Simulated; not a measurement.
Geometry optimisation: input, command and trajectory.

```yaml
crystal:
  lattice:
    - [4.1143022639, 0.0, 0.0]
    - [0.0, 4.1143022639, 0.0]
    - [0.0, 0.0, 4.1658599364]
  atoms:
    - { symbol: Ti, position: [0.5, 0.5, 0.975] }
    - { symbol: Ti, position: [0.0, 0.5, 0.485] }
    - { symbol: Ti, position: [0.5, 0.0, 0.485] }
    - { symbol: In, position: [0.0, 0.0, 0.0] }
    - { symbol: C, position: [0.5, 0.5, 0.515] }
basis:
  ecutwfc: 420
kpoints:
  mp_grid: { grid: [4, 4, 4] }
hamiltonian:
  xc: pbe
scf:
  occupations: { method: gaussian, width: 0.1 }
  lower_state_search: "off"
output:
  forces: true
  stress: true
  eigenvalues: true
relax:
  adjacent_minimum: "off"
  f_tol: 0.04
  max_steps: 70
  cell: { stress_tol: 0.4 }
```

```bash
dft run input.yaml --threads 1 --pin off --max-ram 2560MiB --backend cpu --events-out ev --progress --plain --runs-dir out
```

All numbers below come from DFT PBE, scalar-relativistic, plane waves, PAW.

Of 6 frames 6 are shown, positions in Å and forces in eV/Å; the SCF threshold varies from step to step. Steps run on the plane waves of an earlier cell, with a Pulay correction in the pressure. The basis is chosen afresh for the last frame, the zero of the energies, and at times for earlier ones too; energy and pressure step there, also at an unchanged geometry.

```xyz
5
Lattice="4.1143 0.0000 0.0000 0.0000 4.1143 0.0000 0.0000 0.0000 4.1659" Properties=species:S:1:pos:R:3:forces:R:3 pbc="T T T" step=1 free_energy_over_end_meV_per_atom=101.63 pressure_GPa=15.81
Ti    2.0572    2.0572    4.0617    0.0000    0.0000    3.1825
Ti    0.0000    2.0572    2.0204    0.0000    0.0000    0.0220
Ti    2.0572    0.0000    2.0204    0.0000    0.0000    0.0220
In    0.0000    0.0000    0.0000    0.0000    0.0000   -0.3709
C     2.0572    2.0572    2.1454    0.0000    0.0000   -2.8559
5
Lattice="4.2636 0.0000 0.0000 0.0000 4.2636 0.0000 0.0000 0.0000 4.2541" Properties=species:S:1:pos:R:3:forces:R:3 pbc="T T T" step=2 free_energy_over_end_meV_per_atom=20.12 pressure_GPa=-1.08
Ti    2.1318    2.1318    4.2060    0.0000    0.0000    1.3805
Ti    0.0000    2.1318    2.0782    0.0000    0.0000   -0.0915
Ti    2.1318    0.0000    2.0782    0.0000    0.0000   -0.0915
In    0.0000    0.0000   -0.0836    0.0000    0.0000    0.3965
C     2.1318    2.1318    2.1863    0.0000    0.0000   -1.5940
5
Lattice="4.2644 0.0000 0.0000 0.0000 4.2644 0.0000 0.0000 0.0000 4.2374" Properties=species:S:1:pos:R:3:forces:R:3 pbc="T T T" step=3 free_energy_over_end_meV_per_atom=6.89 pressure_GPa=-0.87
Ti    2.1322    2.1322    4.1958    0.0000    0.0000    0.7004
Ti    0.0000    2.1322    2.0633    0.0000    0.0000    0.0940
Ti    2.1322    0.0000    2.0633    0.0000    0.0000    0.0940
In    0.0000    0.0000   -0.0345    0.0000    0.0000   -0.0372
C     2.1322    2.1322    2.1361    0.0000    0.0000   -0.8512
5
Lattice="4.2461 0.0000 0.0000 0.0000 4.2461 0.0000 0.0000 0.0000 4.2400" Properties=species:S:1:pos:R:3:forces:R:3 pbc="T T T" step=4 free_energy_over_end_meV_per_atom=0.95 pressure_GPa=0.19
Ti    2.1230    2.1230    4.2063    0.0000    0.0000    0.0016
Ti    0.0000    2.1230    2.0855    0.0000    0.0000    0.0043
Ti    2.1230    0.0000    2.0855    0.0000    0.0000    0.0043
In    0.0000    0.0000   -0.0338    0.0000    0.0000   -0.0026
C     2.1230    2.1230    2.0868    0.0000    0.0000   -0.0073
5
Lattice="4.2458 0.0000 0.0000 0.0000 4.2458 0.0000 0.0000 0.0000 4.2460" Properties=species:S:1:pos:R:3:forces:R:3 pbc="T T T" step=5 free_energy_over_end_meV_per_atom=0.94 pressure_GPa=-0.01
Ti    2.1229    2.1229    4.2119    0.0000    0.0000    0.0014
Ti    0.0000    2.1229    2.0891    0.0000    0.0000   -0.0006
Ti    2.1229    0.0000    2.0891    0.0000    0.0000   -0.0006
In    0.0000    0.0000   -0.0339    0.0000    0.0000    0.0000
C     2.1229    2.1229    2.0889    0.0000    0.0000   -0.0002
5
Lattice="4.2458 0.0000 0.0000 0.0000 4.2458 0.0000 0.0000 0.0000 4.2460" Properties=species:S:1:pos:R:3:forces:R:3 pbc="T T T" step=6 free_energy_over_end_meV_per_atom=0.00 pressure_GPa=0.06
Ti    2.1229    2.1229    4.2119    0.0000    0.0000    0.0014
Ti    0.0000    2.1229    2.0891    0.0000    0.0000   -0.0006
Ti    2.1229    0.0000    2.0891    0.0000    0.0000   -0.0006
In    0.0000    0.0000   -0.0339    0.0000    0.0000    0.0000
C     2.1229    2.1229    2.0889    0.0000    0.0000   -0.0002
```

The start puts this composition into another compound's structure type, which needn't suit it. At the end the space group is Pm-3m (tolerance 0.05 Å).

Time: 27 s on 1 thread of Arm Neoverse V2 (shared host), peak memory 0.33 GiB.

The k mesh is coarse.